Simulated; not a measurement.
A starting guess for ZnSe:

```xyz
2
Lattice="3.4883 0.0000 0.0000 -1.7441 3.0209 0.0000 0.0000 0.0000 3.4044" Properties=species:S:1:pos:R:3 pbc="T T T"
Zn     0.0000     0.0000     0.0000
Se     1.7441     1.0070     1.7022
```

Task: What pressure does PBE (plane waves, PAW) find here?

Result: 7.9 GPa.

Task: Cell and atoms are relaxed under the start's symmetry. What changes?

Result: The volume grows by 12.5 % and the energy changes by -79 meV/atom; space group P-6m2. Structure at the end of this first relaxation, on a coarse k-mesh:
```xyz
2
Lattice="3.7581 0.0000 0.0000 -1.8791 3.2546 0.0000 0.0000 0.0000 3.3002" Properties=species:S:1:pos:R:3 pbc="T T T"
Zn     0.0000     0.0000     0.0000
Se     1.8791     1.0849     1.6501
```

The cell is a constructed one: a structure type filled with these elements; neither database checked (COD, Materials Project) lists it. It is not the phase usual at ambient conditions (space group No. 216). Symmetry was held in the PBE relaxation; its stability against distortions is not shown here.

Potentials: the later of the program's two PAW sets.
